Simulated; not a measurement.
Starting cell, IrO$_{2}$ (rutile):

```
CELL_PARAMETERS angstrom
      4.52926     0.00000     0.00000
      0.00000     4.52926     0.00000
      0.00000     0.00000     3.17980
ATOMIC_POSITIONS crystal
  Ir 0.00000 0.00000 0.00000
  Ir 0.50000 0.50000 0.50000
  O  0.30843 0.30843 0.00000
  O  0.80843 0.19157 0.50000
  O  0.19157 0.80843 0.50000
  O  0.69157 0.69157 0.00000
```

Scan: atom 3 (O, nearest neighbour Ir at 1.976 Å; its periodic images, 3.2 Å or more away, move with it) is displaced towards the nearest neighbour, direction (-0.707, -0.707, 0.000) in Cartesian axes, by s. The other atoms stay.

Calculation: PBE (plane waves to 420 eV, PAW, scalar-relativistic). k mesh 8×8×12 (Γ-centred), Fermi-Dirac smearing 0.05 eV. E stands for the smeared free energy. With partly filled bands, energies and forces of such displacements shift with the k mesh and the smearing. IrO2 is run without spin polarisation and with no Hubbard U. IrO2 was relaxed with its symmetry unable to fall. Spin-orbit coupling is left out, though Ir is heavy. ΔE is measured from the undisplaced structure. The last digit holds for this mesh only.

```json
[
 {"s (Å)": "-0.200", "ΔE (meV/cell)": "550.2"},
 {"s (Å)": "-0.160", "ΔE (meV/cell)": "353.4"},
 {"s (Å)": "-0.120", "ΔE (meV/cell)": "199.7"},
 {"s (Å)": "-0.080", "ΔE (meV/cell)": "89.3"},
 {"s (Å)": "-0.040", "ΔE (meV/cell)": "22.6"},
 {"s (Å)": "0.000", "ΔE (meV/cell)": "0.0"},
 {"s (Å)": "0.040", "ΔE (meV/cell)": "22.8"},
 {"s (Å)": "0.080", "ΔE (meV/cell)": "93.0"},
 {"s (Å)": "0.120", "ΔE (meV/cell)": "213.6"},
 {"s (Å)": "0.160", "ΔE (meV/cell)": "389.1"},
 {"s (Å)": "0.200", "ΔE (meV/cell)": "625.9"}
]
```

What force constant k = d²E/ds² at s = 0 does the table give?

28 eV/Å². It is the second difference of the nearest points, corrected with the next pair.

With k = 28.31 eV/Å² from the forces, is the well harmonic out to s = 0.200 Å?

½ks² = 566 meV/cell against the computed 626 meV/cell, so the well is stiffer than harmonic there.

(A displaced cell: forces are minus the slopes of the energy, force constants its curvatures, and phonons follow from these.)
